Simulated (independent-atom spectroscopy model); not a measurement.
# Microprobe k-ratios of Gd₂InGe₂

Material: Gd₂InGe₂, density 8.375 g/cm³ (from a cell in the Crystallography Open Database). Simulated microprobe data: single-scattering Monte Carlo (8000 tracks, Dirac elastic cross sections, Joy-Luo stopping), k-ratios against notional pure-element standards, absorption on the way out, no fluorescence or Coster-Kronig feeding. H to Be give no line.

Input settings:

```yaml
task: "epma"
elements: ["Gd", "In", "Ge"]
counts: [2, 1, 2]
density: 8.375   # g/cm^3
beam_energy: 20.0   # keV
take_off_angle: 52.5   # deg
```

Beam 20 keV at normal incidence, take-off angle 52.5°.

| line | mass share (%) | k-ratio | k / mass fraction | escaping fraction | mean depth (nm) |
| --- | --- | --- | --- | --- | --- |
| Gd Lα | 54.7 | 0.517 | 0.94 | 0.93 | 280 |
| In Lα | 20.0 | 0.181 | 0.91 | 0.76 | 320 |
| Ge Lα | 25.3 | 0.203 | 0.80 | 0.49 | 360 |

Run: 0.90 s of CPU time on 1 thread of Intel(R) Xeon(R) Processor @ 2.60GHz (shared host), peak memory 0.87 GiB. The time includes the standards where they had not yet been cached.
